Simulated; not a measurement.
### Question
Each is relaxed and computed with DFT-r²SCAN with PAW potentials. Which is the only metal?
A) SiO2, P4_2/nmc (Si on 2a, O on 4d)
B) HfSiO4, I4_1/amd (Hf on 4a, Si on 4b, O on 16h)
C) TiSi2, Cmcm (Ti on 4c, Si on 4c, Si on 4c)
D) SiGe, Pmma (Si on 2e, Ge on 2f)

### Answer
C, TiSi2, Cmcm (Ti on 4c, Si on 4c, Si on 4c). TiSi2: metal; HfSiO4: gap 6.00 eV (indirect); SiGe: gap 0.58 eV (indirect); SiO2: gap 5.94 eV (indirect). Constructed cells (a structure type filled with these elements, in neither database checked): SiO2, P4_2/nmc (Si on 2a, O on 4d). Typed or built starts, not in the databases checked: SiGe, Pmma (Si on 2e, Ge on 2f). Not the usual ambient phase: TiSi2, Cmcm (the metastable C49 form; the usual one is C54, Fddd); SiGe, Pmma (an ordered cell; the usual material is a random alloy); SiO2, P4_2/nmc (Si on 2a, O on 4d). All cells were relaxed under the symmetry of their starts (and spin orders); stability against distortions was not tested throughout. Rows with no word on spin ran without spin polarisation. Scalar-relativistic: spin–orbit coupling is off unless named, which matters more the heavier the elements.

Potentials: the earlier of the program's two PAW sets. The files were generated under PBE; for other functionals the program regenerates the frozen cores, and for LDA and PBEsol the local potential too.
